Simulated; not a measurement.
TaTe (CsCl type, space group No. 221), PBEsol in a plane-wave PAW code, all energies at zero smearing, with the estimated change up to a 700 eV cutoff added, with one set of potentials and settings (totals compare only within such a set). Cell of 2 atoms (1 Ta, 1 Te): -16708.816 eV.

```csv
element,reference phase,E (eV/atom)
Ta,"Im-3m, 1 atoms in the cell",-9807.4091
Te,"P3_121, 3 atoms in the cell",-6901.6024
```

Formation energy per atom, worked out: (-16708.816 − 1×(-9807.4091) − 1×(-6901.6024))/2 = 0.098 eV/atom (9 kJ per mol of atoms), at 0 K, without zero-point energy or fitted corrections.

Space group Pm-3m (CsCl type). The start of the workflow was typed in or built on a structure type; neither database checked (COD, Materials Project) lists it. Whether it is the stable phase at ambient conditions was not checked. The cell was relaxed with PBEsol under the symmetry of its start; of distortions, only those at the zone centre were tested. No spin polarisation was allowed. The references are the lowest solids computed at this level, not always the standard phases. Scalar-relativistic: spin–orbit coupling is off unless named, which matters more the heavier the elements.

Potentials: the earlier of the program's two PAW sets. The files were generated under PBE; for other functionals the program regenerates the frozen cores, and for LDA and PBEsol the local potential too.
